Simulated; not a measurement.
# C, first-principles data

C:
```yaml
crystal:
  lattice:
    - [0.00000, 3.74479, 3.74479]
    - [3.74479, 0.00000, 3.74479]
    - [3.74479, 3.74479, 0.00000]
  atoms:
    - { symbol: C, position: [0.57055, 0.28836, 0.57055] }
    - { symbol: C, position: [0.96164, 0.67945, 0.67945] }
    - { symbol: C, position: [0.57055, 0.57055, 0.28836] }
    - { symbol: C, position: [0.67945, 0.96164, 0.67945] }
    - { symbol: C, position: [0.57055, 0.57055, 0.57055] }
    - { symbol: C, position: [0.67945, 0.67945, 0.67945] }
    - { symbol: C, position: [0.28836, 0.57055, 0.57055] }
    - { symbol: C, position: [0.67945, 0.67945, 0.96164] }
```

Space group Fd-3m (No. 227); conventional cell a = b = c = 7.4896 Å, α = β = γ = 90.00°.

Method: DFT-PBEsol with PAW potentials. The cell and atoms are relaxed at this level. Other levels are named where they apply.

### Cell and energy

```yaml
volume_per_atom: 13.13 Å³
density: 1.52 g/cm³
```

### Electronic structure

```yaml
band_gap: 2.25 eV (direct)
valence_band_maximum: at Γ
conduction_band_minimum: at Γ
Electron effective mass, band 1 of 3 at the edge: 0.98 along [100], 0.98 along [110], 27 along [111] (mₑ)
Electron effective mass, band 2 of 3 at the edge: 0.98 along [100], 0.59 along [110], 0.23 along [111] (mₑ)
Electron effective mass, band 3 of 3 at the edge: 0.15 along [100], 0.17 along [110], 0.23 along [111] (mₑ)
Hole effective mass, band 1 of 2 at the edge: 0.50 along [100], 0.33 along [110], 0.25 along [111] (mₑ)
Hole effective mass, band 2 of 2 at the edge: 0.17 along [100], 0.20 along [110], 0.25 along [111] (mₑ)
HSE06 gap on the PBEsol cell: 3.20 eV
```

### Mechanics

```yaml
Bulk modulus (Birch–Murnaghan fit): 163 GPa
Pressure derivative B′: 3.8
Elastic constants (relaxed ions, GPa): C11 = 198, C12 = 146, C44 = 69.5
mechanical_stability: stable (all eigenvalues of C positive)
hill_bulk_and_shear_moduli: 164 and 46.9 GPa
Young's modulus: 128 GPa
Poisson's ratio: 0.37
debye_temperature_from_the_elastic_constants: 790 K
```

### Dielectric response

```yaml
Electronic dielectric constant ε∞ (DFPT): 4.34
```

The start of the workflow was typed in or built on a structure type. Its sites differ from those of the usual phase in this space group: another stacking or structure type. The cell was relaxed with PBEsol under the symmetry of its start; whether a distortion lowers the energy is not shown.

Potentials: the earlier of the program's two PAW sets. The files were generated under PBE; for other functionals the program regenerates the frozen cores, and for LDA and PBEsol the local potential too.
